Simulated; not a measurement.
Input:

Input:
```yaml
crystal:
  lattice:
    - [3.9731486139, 0.0, 0.0]
    - [0.0, 3.9731486139, 0.0]
    - [0.0, 0.0, 3.9731486139]
  atoms:
    - { symbol: Sc, position: [0.0, 0.0, 0.0] }
    - { symbol: Pd, position: [0.5, 0.5, 0.0] }
    - { symbol: Pd, position: [0.0, 0.5, 0.5] }
    - { symbol: Pd, position: [0.5, 0.0, 0.5] }
kpoints:
  mp_grid: { grid: [10, 10, 10] }
hamiltonian:
  xc: r2scan
  pseudopotentials: { kind: paw }
scf:
  occupations: { method: gaussian, width: 0.1 }
relax:
  f_tol: 0.01
  max_steps: 60
  cell: { stress_tol: 0.015 }
output: { eigenvalues: true }
```

Output (shortened):

```
Pseudopotential: Sc, paw, valence charge 11
Pseudopotential: Pd, paw, valence charge 18
Functional definition: r2SCAN
Crystal: 4 atoms, lattice volume = 62.720 Å³
Basis set: ecut = 500 eV, 1575 PW (Γ), exchange–correlation on 120×120×120 points (64 copies of the dense FFT grid, shifted against one another)
Bands: 39, of which v1, the nominal top of the filled ones, is band 33 counted from 1 (32 counted from 0)
Symmetry: 48 space group operations
Space group: Pm-3m (ITA 221), of the structure as read, at distance tolerance 4.0e-5 Å
k-points: 56 of 1000
SCF iter   1: F=—  HF=-23101.353556 eV  |F-HF|=—  |Δ(HF+E_count)|=         —  Δρ=2.51e-2  dr2=5.30e-1  dr2_τ=4.55e-2  ethr=1.77e-3  ⟨swp⟩=5.2  Hψ=7548  notcnv=0
preconditioner: auto → Kerker (q_TF=auto, 2.745 Å⁻¹)
SCF iter   2: F=—  HF=-23101.340468 eV  |F-HF|=—  |Δ(HF+E_count)|=   1.31e-2  Δρ=8.77e-3  dr2=2.18e-2  dr2_τ=1.08e-2  ethr=8.15e-4  ⟨swp⟩=2.0  Hψ=3001  notcnv=0  defer=77
SCF iter   3: F=—  HF=-23101.341774 eV  |F-HF|=—  |Δ(HF+E_count)|=   1.31e-3  Δρ=4.28e-3  dr2=1.00e-2  dr2_τ=3.15e-4  ethr=3.36e-5  ⟨swp⟩=2.2  Hψ=3181  notcnv=0  defer=77
SCF iter   4: F=—  HF=-23101.341081 eV  |F-HF|=—  |Δ(HF+E_count)|=   6.93e-4  Δρ=1.05e-3  dr2=4.76e-4  dr2_τ=7.14e-5  ethr=1.54e-5  ⟨swp⟩=2.2  Hψ=2814  notcnv=0  defer=77
SCF iter   5: F=—  HF=-23101.341221 eV  |F-HF|=—  |Δ(HF+E_count)|=   1.40e-4  Δρ=3.08e-4  dr2=1.12e-4  dr2_τ=3.24e-6  ethr=7.33e-7  ⟨swp⟩=2.0  Hψ=3560  notcnv=0  defer=77
SCF iter   6: F=—  HF=-23101.341233 eV  |F-HF|=—  |Δ(HF+E_count)|=   1.23e-5  Δρ=1.00e-4  dr2=9.80e-6  dr2_τ=2.04e-7  ethr=1.73e-7  ⟨swp⟩=2.0  Hψ=2534  notcnv=0  defer=77
SCF iter   7: F=—  HF=-23101.341236 eV  |F-HF|=—  |Δ(HF+E_count)|=   2.82e-6  Δρ=2.03e-5  dr2=2.77e-7  dr2_τ=4.73e-9  ethr=1.51e-8  ⟨swp⟩=2.1  Hψ=2947  notcnv=0  defer=77
SCF iter   8: F=—  HF=-23101.341237 eV  |F-HF|=—  |Δ(HF+E_count)|=   3.74e-7  Δρ=9.85e-6  dr2=1.12e-7  dr2_τ=3.22e-9  ethr=1.54e-10  ⟨swp⟩=8.3  Hψ=8310  notcnv=0
SCF iter   9: F=-23101.341237 eV  HF=-23101.341237 eV  |F-HF|=1.78e-9  |Δ(HF+E_count)|=   1.47e-8  Δρ=2.28e-6  dr2=7.58e-9  dr2_τ=5.65e-11  ethr=1.54e-10  ⟨swp⟩=3.8  Hψ=6361  notcnv=0
SCF 1 converged in 9 iterations: F = -23101.341237 eV  dr2 = 7.58e-9
relax step   1: F+E_penalty+E_count = -23101.34123659 eV  Δ(F+E_penalty+E_count) = +0.000e0 eV  max|allowed force component| = 0.0 eV/Å  Δτ_max = 0.0000 Å  P = +0.114 GPa  Ω = 62.720 Å³  (9 SCF iters, dr2 threshold 1.00e-7 eV, accepted)
Crystal: 4 atoms, lattice volume = 62.811 Å³
iter 1 solved again at ethr=4.48e-7 eV; its pass at ethr=3.10e-3 eV (dr2=2.91e-4 eV) is discarded
SCF iter   1: F=—  HF=-23101.340902 eV  |F-HF|=—  |Δ(HF+E_count)|=         —  Δρ=5.41e-4  dr2=3.08e-4  dr2_τ=1.37e-4  ethr=4.48e-7  ⟨swp⟩=1.0  Hψ=6759  notcnv=0
preconditioner: auto → Kerker (q_TF=auto, 2.744 Å⁻¹)
SCF iter   2: F=—  HF=-23101.341111 eV  |F-HF|=—  |Δ(HF+E_count)|=   2.08e-4  Δρ=2.67e-4  dr2=3.27e-5  dr2_τ=1.14e-5  ethr=4.48e-7  ⟨swp⟩=2.0  Hψ=2873  notcnv=0
SCF iter   3: F=—  HF=-23101.341109 eV  |F-HF|=—  |Δ(HF+E_count)|=   1.48e-6  Δρ=9.08e-5  dr2=4.99e-6  dr2_τ=2.86e-7  ethr=5.03e-8  ⟨swp⟩=2.2  Hψ=2915  notcnv=0
SCF iter   4: F=—  HF=-23101.341101 eV  |F-HF|=—  |Δ(HF+E_count)|=   7.58e-6  Δρ=4.54e-5  dr2=1.58e-6  dr2_τ=7.87e-8  ethr=7.67e-9  ⟨swp⟩=2.0  Hψ=3736  notcnv=0
SCF iter   5: F=—  HF=-23101.341101 eV  |F-HF|=—  |Δ(HF+E_count)|=   2.07e-7  Δρ=6.46e-6  dr2=5.83e-8  dr2_τ=2.93e-9  ethr=2.42e-9  ⟨swp⟩=2.5  Hψ=3385  notcnv=0
SCF iter   6: F=-23101.341101 eV  HF=-23101.341101 eV  |F-HF|=4.87e-10  |Δ(HF+E_count)|=   2.69e-9  Δρ=2.34e-6  dr2=6.23e-9  dr2_τ=1.35e-10  ethr=4.98e-11  ⟨swp⟩=3.9  Hψ=6695  notcnv=0
SCF 2 converged in 6 iterations: F = -23101.341101 eV  dr2 = 6.23e-9
relax step   2: F+E_penalty+E_count = -23101.34110128 eV  Δ(F+E_penalty+E_count) = +1.353e-4 eV  max|allowed force component| = 0.0 eV/Å  Δτ_max = 0.0000 Å  P = -0.120 GPa  Ω = 62.811 Å³  energy of the carried Pulay correction = -1.336e-4 eV  (6 SCF iters, …
Crystal: 4 atoms, lattice volume = 62.764 Å³
iter 1 solved again at ethr=1.18e-7 eV; its pass at ethr=3.10e-3 eV (dr2=7.68e-5 eV) is discarded
SCF iter   1: F=—  HF=-23101.341138 eV  |F-HF|=—  |Δ(HF+E_count)|=         —  Δρ=2.78e-4  dr2=8.10e-5  dr2_τ=3.60e-5  ethr=1.18e-7  ⟨swp⟩=1.0  Hψ=6759  notcnv=0
preconditioner: auto → Kerker (q_TF=auto, 2.744 Å⁻¹)
SCF iter   2: F=—  HF=-23101.341197 eV  |F-HF|=—  |Δ(HF+E_count)|=   5.86e-5  Δρ=1.37e-4  dr2=8.56e-6  dr2_τ=2.99e-6  ethr=1.18e-7  ⟨swp⟩=2.0  Hψ=2896  notcnv=0
SCF iter   3: F=—  HF=-23101.341185 eV  |F-HF|=—  |Δ(HF+E_count)|=   1.19e-5  Δρ=4.65e-5  dr2=1.27e-6  dr2_τ=7.58e-8  ethr=1.32e-8  ⟨swp⟩=2.2  Hψ=2894  notcnv=0
SCF iter   4: F=—  HF=-23101.341187 eV  |F-HF|=—  |Δ(HF+E_count)|=   2.50e-6  Δρ=2.29e-5  dr2=4.02e-7  dr2_τ=1.99e-8  ethr=1.95e-9  ⟨swp⟩=2.0  Hψ=3740  notcnv=0
SCF iter   5: F=—  HF=-23101.341187 eV  |F-HF|=—  |Δ(HF+E_count)|=   5.32e-8  Δρ=3.26e-6  dr2=1.45e-8  dr2_τ=7.37e-10  ethr=6.19e-10  ⟨swp⟩=2.4  Hψ=3255  notcnv=0
SCF iter   6: F=—  HF=-23101.341187 eV  |F-HF|=—  |Δ(HF+E_count)|=  4.11e-10  Δρ=1.14e-6  dr2=1.53e-9  dr2_τ=3.28e-11  ethr=2.24e-11  ⟨swp⟩=2.5  Hψ=3119  notcnv=0
SCF iter   7: F=—  HF=-23101.341187 eV  |F-HF|=—  |Δ(HF+E_count)|=  5.24e-10  Δρ=6.31e-7  dr2=2.57e-10  dr2_τ=8.42e-12  ethr=2.35e-12  ⟨swp⟩=2.0  Hψ=3057  notcnv=0
SCF iter   8: F=—  HF=-23101.341187 eV  |F-HF|=—  |Δ(HF+E_count)|=  3.64e-11  Δρ=1.70e-7  dr2=2.39e-11  dr2_τ=1.11e-12  ethr=1.00e-12  ⟨swp⟩=2.0  Hψ=2875  notcnv=0
SCF iter   9: F=-23101.341187 eV  HF=-23101.341187 eV  |F-HF|=7.28e-12  |Δ(HF+E_count)|=  3.64e-12  Δρ=2.49e-8  dr2=3.32e-13  dr2_τ=1.08e-14  ethr=1.00e-12  ⟨swp⟩=5.0  Hψ=8427  notcnv=0
SCF 3 converged in 9 iterations: F = -23101.341187 eV  dr2 = 3.32e-13
relax step   3: F+E_penalty+E_count = -23101.34118729 eV  Δ(F+E_penalty+E_count) = +4.930e-5 eV  max|allowed force component| = 0.0 eV/Å  Δτ_max = 0.0000 Å  P =  0.000 GPa  Ω = 62.764 Å³  energy of the carried Pulay correction = -6.511e-5 eV  (9 SCF iters, accepted)
Crystal: 4 atoms, lattice volume = 62.764 Å³
iter 1 solved again at ethr=3.67e-9 eV; its pass at ethr=3.10e-3 eV (dr2=2.38e-6 eV) is discarded
SCF iter   1: F=—  HF=-23101.341305 eV  |F-HF|=—  |Δ(HF+E_count)|=         —  Δρ=1.53e-5  dr2=5.55e-9  dr2_τ=2.32e-8  ethr=3.67e-9  ⟨swp⟩=3.9  Hψ=14275  notcnv=0
preconditioner: auto → Kerker (q_TF=auto, 2.744 Å⁻¹)
SCF iter   2: F=—  HF=-23101.341305 eV  |F-HF|=—  |Δ(HF+E_count)|=   9.67e-8  Δρ=7.82e-6  dr2=1.74e-9  dr2_τ=1.23e-8  ethr=8.54e-12  ⟨swp⟩=2.0  Hψ=3751  notcnv=0
SCF iter   3: F=—  HF=-23101.341305 eV  |F-HF|=—  |Δ(HF+E_count)|=   2.25e-7  Δρ=1.15e-6  dr2=7.31e-10  dr2_τ=1.89e-10  ethr=2.68e-12  ⟨swp⟩=2.0  Hψ=3262  notcnv=0
SCF iter   4: F=—  HF=-23101.341305 eV  |F-HF|=—  |Δ(HF+E_count)|=   1.54e-9  Δρ=3.10e-7  dr2=3.10e-11  dr2_τ=1.16e-11  ethr=1.12e-12  ⟨swp⟩=2.3  Hψ=3203  notcnv=0
SCF iter   5: F=-23101.341305 eV  HF=-23101.341305 eV  |F-HF|=7.28e-12  |Δ(HF+E_count)|=  1.46e-10  Δρ=6.15e-8  dr2=1.68e-12  dr2_τ=3.22e-13  ethr=1.00e-12  ⟨swp⟩=4.0  Hψ=8831  notcnv=0
SCF 4 converged in 5 iterations: F = -23101.341305 eV  dr2 = 1.68e-12
relax step   4: F+E_penalty+E_count = -23101.34130550 eV  Δ(F+E_penalty+E_count) = -1.182e-4 eV  max|allowed force component| = 0.0 eV/Å  Δτ_max = 0.0000 Å  P = +0.001 GPa  Ω = 62.764 Å³  stress off target by 8.33e-4 GPa  SCF on the basis re-selected at this …
basis re-selected at this cell: Δ(F+E_penalty+E_count) = -1.182e-4 eV, ΔP = +0.001 GPa vs the last step
the relaxation is at rest under the 48 symmetry operations that the run kept from its start: a minimum is not shown …
SCF converged after 5 iterations
Stability not checked: this state was not tested for a lower state beside it, because too few of the mixer's solves of this state at the end of the SCF gave a …
Free energy (F): -23101.341305 eV
Harris-Foulkes:  -23101.341305 eV  (|F-HF|=7.28e-12)
Internal energy: -23101.334032 eV  (E = F + TS)
E sigma→0 (E₀):  -23101.337669 eV
Entropy (-TS):   -0.007274 eV (-1.818 meV/atom)
Fermi energy:    17.716397 eV
--- Per-component energies (eV) ---
  E_band       = -661.099728
  E_kinetic    = 1812.983805
  E_local      = -6454.078829  (includes V_loc(G=0)·N_el)
  E_nonlocal   = 730.552490
  E_hartree    = 2599.196432
  E_xc         = -584.576528
  E_vxc        = -845.644368  (∫ρ·V_xc dr)
  E_paw        = -12280.107327  (= ΣΔE_a)
  E_vpaw       = -1165.182476  (= ΣTr[D̂ρ^β])
  E_aug_tail   = 0.000326  (compensation charges beyond the density's cutoff)
  E_vtau       = 61.876504  (kinetic-family band-sum trace: ∫τ·v_τ [+ j·A + Jᵃ·Aᵃ] dr)
  E_ewald      = -8923.709649
  E_core_change = -1.594752  (= ΣΔE_core)
  E_smearing   = -0.007274  (= −TS)
  E_closure    = 0.000000  (closes the sum)
  Σ components = -23101.341305   (vs F -23101.341305, Δ=0.00e0)
  [band-id]    e_kinetic+e_local+e_nonlocal+2·e_hartree+e_vxc+e_vpaw+e_augmentation_tail+e_vtau = -661.099683   (vs E_band -661.099728, Δ=4.53e-5)
--- Forces (eV/Å), atoms counted from 1 ---
  atom   1  Sc     0.00000000     0.00000000     0.00000000
  atom   2  Pd     0.00000000     0.00000000     0.00000000
  atom   3  Pd     0.00000000     0.00000000     0.00000000
  atom   4  Pd     0.00000000     0.00000000     0.00000000
  max |Σ_I F_I| component: 0.0 eV/Å
--- Stress (GPa, compression-positive) ---
        0.000833       0.000000       0.000000
        0.000000       0.000833       0.000000
        0.000000       0.000000       0.000833
  P = ⅓ Tr σ = 0.0008 GPa (0.008 kbar)
--- Band table (eV; the first three rows and the last of 56) ---
  k-point 0: bands = ["-68.7407", "-68.6959", "-68.6959", "-33.8238", "-33.7448", "-33.7448", "-33.7448", "-33.6391", "-33.6391", "-33.6391", "-33.4707", "-33.4707", "-33.4707", "-11.4564", "-11.4564", "-11.4564", "10.7976", "12.5705", "12.6546", "12.6546", …
  k-point 1: bands = ["-68.7397", "-68.6969", "-68.6959", "-33.8393", "-33.7416", "-33.7416", "-33.7256", "-33.6401", "-33.6401", "-33.6394", "-33.4746", "-33.4730", "-33.4730", "-11.4606", "-11.4569", "-11.4569", "10.9208", "12.6374", "12.7051", "12.7424", …
  k-point 2: bands = ["-68.7369", "-68.6997", "-68.6959", "-33.8657", "-33.7327", "-33.7327", "-33.6883", "-33.6430", "-33.6430", "-33.6402", "-33.4861", "-33.4791", "-33.4791", "-11.4718", "-11.4584", "-11.4584", "11.2788", "12.8236", "12.8441", "12.9936", …
  k-point 55: bands = ["-68.7107", "-68.7107", "-68.7107", "-33.8197", "-33.7636", "-33.7636", "-33.7636", "-33.7407", "-33.5564", "-33.5564", "-33.5564", "-33.4414", "-33.4414", "-11.4786", "-11.4786", "-11.4786", "12.7020", "12.7870", "12.7870", "12.7870", …
--- Relaxed structure (3 steps of the walk, 2 accepted, 1 SCFs on fresh bases) ---
  F+E_penalty+E_count = -23101.34130550 eV   max|allowed force component| = 0.0 eV/Å   (the final SCF, on the basis selected at the relaxed cell)
  cell:  # Å, volume = 62.7643 Å³
    - [3.9740890350234466, 0.0, 0.0]
    - [0.0, 3.9740890350234466, 0.0]
    - [0.0, 0.0, 3.9740890350234466]
  atoms:
    - { symbol: Sc, position: [-7.78976716283248e-47, -2.1124792305986381e-47, 2.296173076737651e-47] }
    - { symbol: Pd, position: [0.5, 0.5, -2.847254615154686e-47] }
    - { symbol: Pd, position: [-4.1159240153064767e-47, 0.5, 0.5] }
    - { symbol: Pd, position: [0.5, -6.429335510126777e-48, 0.5] }
```

Cost: roughly 30 core-seconds on shared cores.

The first step of the workflow began from a Materials Project structure, measured or hypothetical; the Crystallography Open Database files this formula in space group No. 221, but the cells were not matched. Whether it is the stable phase at ambient conditions was not checked. Symmetry was held in the r²SCAN relaxation; whether a distortion lowers the energy is not shown. The run is not spin-polarised. Scalar-relativistic: spin–orbit coupling is off unless named, which matters more the heavier the elements.

Potentials: the later of the program's two PAW sets.

The program is a plane-wave DFT code.
